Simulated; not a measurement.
Capacitor dielectrics for dense memory

Screening note. A storage capacitor needs a fixed capacitance, and at a given film thickness the permittivity sets the area; how thin a film may be depends on its barriers, which grow with the gap.

The yardstick is sapphire. Film 5 nm, capacitance 10 fF, 0.5 V across it, a pillar 20 nm in diameter (0.0628 μm around).

Data:

Computed with a plane-wave PAW program. ε₀: r²SCAN, linear response, mean over directions (which differ by under 30 %); gap: HSE06, on its own or a semilocal cell; the largest Born charge: r²SCAN, a third of the trace, mean by element; E above lowest phase: r²SCAN, against the lowest phase of the formula computed here. Cells of the HSE06 gaps: its own cell for 4H-SiC, sapphire, MgH2; the r²SCAN cell for HfSiO4, Al2O3 (bixbyite), 6H-ZnS.

Definitions used: C/A = 8.854 ε₀/t; height = C/(C/A)/perimeter; equivalent oxide thickness = 3.9 t/ε₀; charge = (C/A) × V, with 1 fF·V/μm² = 0.1 μC/cm².

```csv
crystal,ε₀ (static),E_g (eV),largest Born charge (e),E above lowest phase (meV/atom),capacitance (fF/μm²),pillar height (μm),EOT (nm),charge (μC/cm²)
4H-SiC,9.96,3.15,2.7,0,17.64,9.0,1.96,0.88
HfSiO4 (I4₁/amd),11.6,7.24,5.1,–,20.54,7.8,1.68,1.0
"sapphire (α-Al2O3), reference",9.94,8.16,3.0,0,17.60,9.0,1.96,0.88
Al2O3 (bixbyite),9.53,7.32,2.9,40,16.88,9.4,2.05,0.84
6H-ZnS,8.52,3.40,2.0,1,15.09,11,2.29,0.75
MgH2 (rutile),9.30,4.84,1.9,–,16.47,9.7,2.10,0.82
```

Model phases, started by placing the elements on a structure type or from a typed cell, with no claim that they are known: Al2O3 (bixbyite). Runs started from generated or typed cells of the structure named: 4H-SiC (for some of its values); sapphire (for some of its values). Not checked to be the ambient phase: 6H-ZnS. Over 15 meV/atom above the lowest phase of their formula at hand: Al2O3 (bixbyite) (40 meV/atom, r²SCAN). Spin–orbit coupling is left out unless named; it moves the gap of HfSiO4 by under 0.05 eV.

Worked example:

The steps for 4H-SiC:

1. C/A = 8.854 × 9.96/5 = 17.64 fF/μm²
2. pillar height: 10/17.64/0.0628 = 9.0 μm
3. EOT: 3.9 × 5/9.96 = 1.96 nm
4. charge: 0.1 × 17.64 × 0.5 = 0.88 μC/cm²

Result:

In order of pillar height, lowest first: HfSiO4 (7.8 ± 0.78), 4H-SiC (9.0 ± 0.90) ≈ sapphire (9.0 ± 0.90) ≈ Al2O3 (bixbyite) (9.4 ± 0.94) ≈ MgH2 (9.7 ± 0.97) ≈ 6H-ZnS (11 ± 1.1). The ± follows from allowances picked for this note (ε₀ 8 %, 6 % for the model), carried to first order and added in quadrature; ≈ joins neighbours closer than their two ± added in quadrature. At the edge of that rule, so that a last digit could turn the call: 4H-SiC and HfSiO4; sapphire and HfSiO4. On this figure 1 of 5 candidates do clearly better than the reference.

Caveats:

ε₀ near a polar instability depends steeply on volume, functional and temperature; interfacial dead layers lower it in films, and curvature is ignored. HSE06 gaps come from coarse meshes and special points. Where several phases of a formula are at hand, those over 0.1 eV/atom above the lowest were not drawn (by r²SCAN where it compared them, else by the largest value; a layered or molecular lowest phase counts only with a dispersion term); other phases could lie lower still. Crystals of Pb, Bi, Tl or Hg, those whose gap spin–orbit coupling moves by over 0.3 eV, and those of Te, I or Sb with no such test at hand were not drawn. Rows were sampled with a lean to familiar crystals, related or not, whatever their agreement with measurement; tables with many equal figures were not kept. Limits of the draw: gap over 2.8 eV, ε₀ of 8 to 250, no mode under 5 cm⁻¹; for ε, a gap over 0.5 eV at its level, values under 300, no layered crystals; no unfamiliar magnets, and cubic perovskites only if shown or known to be stable. As a rule kept out of such tables: 4f compounds, open-shell compounds run without a Hubbard term, cells found unstable in the tests at hand, cells close to a higher symmetry, and runs set to a pressure or over 12 % in volume from the crystal's fullest run. A dash marks a value that is not given here.
